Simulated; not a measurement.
SnC (zinc blende, space group No. 216) under volume change, plane-wave PAW PBEsol, scaled uniformly.

```tsv
V (Å³/atom)	E − E(relaxed) (meV/atom)	P (GPa)	gap on the k-mesh (eV)
14.509	___	___	___
14.987	27.2	9.64	1.10
15.465	___	___	___
15.944	0.0	0.01	0.77
16.422	5.7	-3.71	0.61
16.900	21.6	-6.85	0.44
17.379	46.1	-9.49	0.28
```

Q: Complete the blanks.

A: 
- 15.465, E − E(relaxed) (meV/atom): 6.4
- 15.465, P (GPa): 4.42
- 15.465, gap on the k-mesh (eV): 0.94
- 14.509, E − E(relaxed) (meV/atom): 64.9
- 14.509, P (GPa): 15.81
- 14.509, gap on the k-mesh (eV): 1.18

Q: What does a third-order Birch–Murnaghan fit give for V₀, B₀ and B′?

A: V₀ = 15.95 Å³/atom, B₀ = 135 GPa, B′ = 4.6.

Q: How does the gap respond to pressure near equilibrium?

A: It widens under compression: the gap sampled on this mesh goes from 0.61 eV at -3.71 GPa through 0.77 eV at equilibrium to 0.94 eV at 4.42 GPa. The rise is nearly linear in volume there, but slows at the smallest volume.

Space group F-43m (zinc blende). The start of the workflow was typed in or built on a structure type; neither database checked (COD, Materials Project) lists it. Symmetry was held in the PBEsol relaxation; of distortions, only those at the zone centre were tested. Its formation energy is positive at this level, so this hypothetical crystal is unstable against separation into the elements and could at best be metastable. Spin–orbit coupling is left out wherever it is not named.

Potentials: the earlier of the program's two PAW sets. The files were generated under PBE; for other functionals the program regenerates the frozen cores, and for LDA and PBEsol the local potential too.
